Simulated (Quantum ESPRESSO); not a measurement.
Field gradients of SnO$_{2}$ from a PBE PAW density (pw.x of a modified build of Quantum ESPRESSO, JTH datasets) with the all-electron reconstruction of Petrilli and co-workers, 22.5 Ha, k-mesh 5×5×7 through Γ:

```xyz
6
Lattice="4.7880 0.0000 0.0000 0.0000 4.8666 0.0000 0.0000 0.0000 3.2409" Properties=species:S:1:pos:R:3 pbc="T T T"
Sn     2.3940     2.4333     1.6204
Sn     0.0000     0.0000     0.0000
O      1.3974     1.5624     0.0000
O      3.3906     3.3042     0.0000
O      3.7914     0.8709     1.6204
O      0.9966     3.9957     1.6204
```
The cell comes from the Materials Project (a computed structure). It is SnO2 in Pnnm; whether this form has been observed was not checked. Stability against distortions was not tested.

Vzz is the sum of three terms, each taken along its main axis: the smooth valence density, the ions (nucleus and frozen core) with the augmentation charges of all other spheres, and the all-electron minus smooth density in the atom's own sphere. The split hangs on the datasets.  Cores are frozen. Against all-electron runs on small test molecules, this scheme's |Vzz| missed by −2 to +6 % on O. Sn had no test against all-electron runs. Spin–orbit coupling is left out, a limit on Sn.

| site | smooth valence density | ions and other spheres | own sphere | Vzz (a.u.) |
|---|---|---|---|---|
| Sn (atoms 1, 2) | -0.132 | 0.133 | ___ | ___ |
| O (atoms 3, 4, 5, 6) | 0.066 | -0.348 | ___ | ___ |

**Question.** Some entries are withheld; supply them.

**Answer.** 
- Sn (atoms 1, 2), own sphere: -0.522
- Sn (atoms 1, 2), Vzz (a.u.): -0.520
- O (atoms 3, 4, 5, 6), own sphere: -0.881
- O (atoms 3, 4, 5, 6), Vzz (a.u.): -1.163
